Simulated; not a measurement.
Input:

Input:
```yaml
crystal:
  lattice:
    - [0.0, 2.5907322812, 2.5907322812]
    - [2.5907322812, 0.0, 2.5907322812]
    - [2.5907322812, 2.5907322812, 0.0]
  atoms:
    - { symbol: Mg, position: [0.0, 0.0, 0.0] }
    - { symbol: S, position: [0.5, 0.5, 0.5] }
kpoints:
  mp_grid: { grid: [9, 9, 9] }
hamiltonian:
  xc: pbesol
  pseudopotentials: { paw: { folder: ./paw }, kind: paw }
scf:
  occupations: { method: fixed }
phonons:
  method: dfpt
  response_accuracy: low
  eigenvectors: true
  rigid_motions: translations
  dielectric: true
```

Output (shortened):

```
Pseudopotential: Mg, paw, valence charge 10
Pseudopotential: S, paw, valence charge 6
Functional definition: PBEsol
Crystal: 2 atoms, lattice volume = 34.777 Å³
Basis set: ecut = 420 eV, 645 PW (Γ), exchange–correlation on 50×50×50 points (8 copies of the dense FFT grid, shifted against one another)
Bands: 12, of which v1, the nominal top of the filled ones, is band 8 counted from 1 (7 counted from 0)
Symmetry: 48 space group operations
k-points: 75 of 729 (irreducible under 8 space group operations, time reversal used)
SCF iter   1: F=—  HF=-2799.924357 eV  |F-HF|=—  |Δ(HF+E_count)|=         —  Δρ=3.36e-2  dr2=2.48e-1  ethr=3.10e-3  ⟨swp⟩=4.8  Hψ=4964  notcnv=0  defer=139
preconditioner: auto → none
SCF iter   2: F=—  HF=-2799.903771 eV  |F-HF|=—  |Δ(HF+E_count)|=   2.06e-2  Δρ=1.37e-2  dr2=3.37e-2  ethr=1.55e-3  ⟨swp⟩=3.0  Hψ=2162  notcnv=0  defer=144
SCF iter   3: F=—  HF=-2799.917450 eV  |F-HF|=—  |Δ(HF+E_count)|=   1.37e-2  Δρ=3.13e-3  dr2=3.14e-3  ethr=2.11e-4  ⟨swp⟩=3.0  Hψ=1533  notcnv=0  defer=144
SCF iter   4: F=—  HF=-2799.918394 eV  |F-HF|=—  |Δ(HF+E_count)|=   9.44e-4  Δρ=5.77e-4  dr2=6.31e-5  ethr=1.96e-5  ⟨swp⟩=2.0  Hψ=1313  notcnv=0  defer=145
SCF iter   5: F=—  HF=-2799.918440 eV  |F-HF|=—  |Δ(HF+E_count)|=   4.65e-5  Δρ=6.85e-5  dr2=8.77e-7  ethr=3.94e-7  ⟨swp⟩=2.5  Hψ=1312  notcnv=0  defer=142
SCF iter   6: F=—  HF=-2799.918441 eV  |F-HF|=—  |Δ(HF+E_count)|=   7.51e-7  Δρ=4.03e-6  dr2=3.51e-9  ethr=5.48e-9  ⟨swp⟩=2.6  Hψ=1367  notcnv=0
SCF iter   7: F=-2799.918441 eV  HF=-2799.918441 eV  |F-HF|=5.91e-12  |Δ(HF+E_count)|=   3.21e-9  Δρ=3.03e-7  dr2=1.69e-11  ethr=1.00e-12  ⟨swp⟩=9.3  Hψ=6101  notcnv=0
SCF 1 converged in 7 iterations: F = -2799.918441 eV  dr2 = 1.69e-11
NSCF: frozen V_eff on 5 k-points
DFPT response loops at Γ: preconditioner auto → none (the input reference at scf.mixing.eps_inf says where Resta's filter doesn't serve); β = 0.50 …
── the response to a field inside a basis, on 10×10×10 k-points: an SCF that follows is theirs, and a resumed run solves both again ──
Crystal: 2 atoms, lattice volume = 34.777 Å³
Bands: 9, of which v1, the nominal top of the filled ones, is band 8 counted from 1 (7 counted from 0)
k-points: 110 of 1000 (irreducible under 12 space group operations)
SCF iter   1: F=—  HF=-2799.917375 eV  |F-HF|=—  |Δ(HF+E_count)|=         —  Δρ=1.48e-4  dr2=9.11e-7  ethr=1.00e-1
preconditioner: auto → none
SCF iter   2: F=—  HF=-2799.917378 eV  |F-HF|=—  |Δ(HF+E_count)|=   2.69e-6  Δρ=7.40e-5  dr2=2.18e-7  ethr=5.69e-9
SCF iter   3: F=-2799.917379 eV  HF=-2799.917379 eV  |F-HF|=7.58e-9  |Δ(HF+E_count)|=   9.85e-7  Δρ=6.88e-6  dr2=3.97e-9  ethr=1.36e-9
SCF 1 converged in 3 iterations: F = -2799.917379 eV  dr2 = 3.97e-9
DFPT response loops at Γ: mixed as the last ones told, above
SCF converged after 7 iterations
Free energy (F): -2799.918441 eV
Harris-Foulkes:  -2799.918441 eV  (|F-HF|=5.91e-12)
Internal energy: -2799.918441 eV  (E = F + TS)
E sigma→0 (E₀):  -2799.918441 eV
Fermi energy:    6.452187 eV
--- Per-component energies (eV) ---
  E_band       = -328.983959
  E_kinetic    = 178.383999
  E_local      = -1757.773845  (includes V_loc(G=0)·N_el)
  E_nonlocal   = 229.832703
  E_hartree    = 596.131018
  E_xc         = -115.974932
  E_vxc        = -118.869597  (∫ρ·V_xc dr)
  E_paw        = -882.499557  (= ΣΔE_a)
  E_vpaw       = -52.819114  (= ΣTr[D̂ρ^β])
  E_aug_tail   = -0.000149  (compensation charges beyond the density's cutoff)
  E_ewald      = -1048.138491
  E_core_change = 0.120812  (= ΣΔE_core)
  E_smearing   =  0.000000  (= −TS)
  E_closure    =  0.000000  (closes the sum)
  Σ components = -2799.918441   (vs F -2799.918441, Δ=0.00e0)
  [band-id]    e_kinetic+e_local+e_nonlocal+2·e_hartree+e_vxc+e_vpaw+e_augmentation_tail = -328.983967   (vs E_band -328.983959, Δ=-7.91e-6)
--- Band table (eV; the first three rows and the last of 75) ---
  k-point 0: bands = ["-67.8367", "-34.7775", "-34.7775", "-34.7775", "-6.2998", "6.4522", "6.4522", "6.4522", "10.1455", "14.2562", "14.2562", "14.2562"]
  k-point 1: bands = ["-67.8367", "-34.7783", "-34.7776", "-34.7776", "-6.1754", "5.5636", "6.3675", "6.3675", "10.8315", "13.9707", "14.4759", "14.4759"]
  k-point 2: bands = ["-67.8366", "-34.7805", "-34.7779", "-34.7779", "-5.8296", "3.9708", "6.1713", "6.1713", "11.3498", "14.3276", "14.3276", "14.3920"]
  k-point 74: bands = ["-67.8362", "-34.7825", "-34.7817", "-34.7801", "-4.5438", "2.8062", "3.3828", "4.2770", "11.6215", "13.7015", "14.0631", "15.4993"]
--- Phonons (Γ-DFPT): 2 representative perturbations + reference, on 75 of 729 k-points (Σ response iterations 4) ---
  ASR residual: 2.186e-4 → 0.000e0 eV/Å²; symmetrization residual: 6.007e-5 eV/Å²
  ASR residual per site (eV/Å²): 2.19e-4 1.85e-5
  Γ frequencies (cm⁻¹): 0.00 0.00 0.00 242.82 242.82 242.82
  ε∞ (high-frequency dielectric tensor):
        5.527687     0.000000     0.000000
        0.000000     5.527687     0.000000
        0.000000     0.000000     5.527687
  ε⁰ (static dielectric tensor: ions relaxed, cell fixed):
       14.786911     0.000000     0.000000
        0.000000    14.786911     0.000000
        0.000000     0.000000    14.786911
  ε⁰ − ε∞ (ionic part):
        9.259224     0.000000     0.000000
        0.000000     9.259224     0.000000
        0.000000     0.000000     9.259224
  softest optical mode at Γ: 242.82 cm⁻¹; the repairs (sum rule, projections) moved no ω² at Γ by more than (2.55 cm⁻¹)²
  Born effective charges Z* (e; rows j = field, columns β = displacement):
    site 0:
         2.30962    0.00000    0.00000
         0.00000    2.30962    0.00000
         0.00000    0.00000    2.30962
    site 1:
        -2.30962    0.00000    0.00000
         0.00000   -2.30962    0.00000
         0.00000    0.00000   -2.30962
  Z* charge neutrality: 1.824e-4 e pre-enforcement
  solved inside a basis spanned on kpoints, on 10×10×10 k-points, its susceptibility summed on 14×14×14 …
  optical modes at Γ without the LO–TO term, one row a degenerate level:
      ω (cm⁻¹)  modes    IR ((D/Å)²/amu)
        242.82      3            26.7064
  optical modes at Γ + LO–TO along q̂ = [1.0000, 0.0000, 0.0000]:
      ω (cm⁻¹)  modes    IR ((D/Å)²/amu)
        242.82      2            17.8043
        397.15      1             8.9021
  optical modes at Γ + LO–TO along q̂ = [0.0000, 1.0000, 0.0000]:
      ω (cm⁻¹)  modes    IR ((D/Å)²/amu)
        242.82      2            17.8043
        397.15      1             8.9021
  optical modes at Γ + LO–TO along q̂ = [0.0000, 0.0000, 1.0000]:
      ω (cm⁻¹)  modes    IR ((D/Å)²/amu)
        242.82      2            17.8043
        397.15      1             8.9021
```

Cost: very roughly 60 core-seconds on shared cores.

Space group Fm-3m (rock salt). The cell was relaxed with PBEsol under the symmetry of its start; phonons on a q-mesh show no instability.

Potentials: the earlier of the program's two PAW sets. The files were generated under PBE; for other functionals the program regenerates the frozen cores, and for LDA and PBEsol the local potential too.

The program is a plane-wave DFT code.
